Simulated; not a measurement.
ZrSe₂ (CdI2 type)

```
ZrSe2
1.0
    3.78848     0.00000     0.00000
   -1.89424     3.28092     0.00000
    0.00000     0.00000     6.18158
Zr Se
1 2
Cartesian
  0.00000   0.00000   0.00000
  0.00000   2.18728   1.56849
  1.89424   1.09364   4.61309
```

Equation-of-state scan: isotropic scaling of the cell above, V₀ being its volume. The atoms relax within the cell's symmetry.

Calculation: r2SCAN+rVV10 (plane waves to 500 eV, PAW, scalar-relativistic). k mesh 11×11×6 (Γ-centred), Fermi-Dirac smearing 0.05 eV. Energies are smeared free energies. Stress and pressure are positive under compression. ZrSe2 is run without spin polarisation. ZrSe2 was relaxed with its symmetry unable to fall. The zero of ΔE is the relaxed starting cell.

Predict the ΔE (meV/atom) and P (GPa) at V/V₀ = 0.900, 0.920, 0.960, 1.040, 1.080, 1.100.


```
V/V₀   ΔE (meV/atom)  P (GPa)
-----  -------------  -------
0.900           38.9     5.36
0.920           23.9     4.03
0.960            5.5     1.76
1.040            4.7    -1.45
1.080           17.7    -2.57
1.100           26.7    -3.07
```

(A scan under strain: stresses follow from slopes of the energy per volume, elastic moduli from its curvatures.)
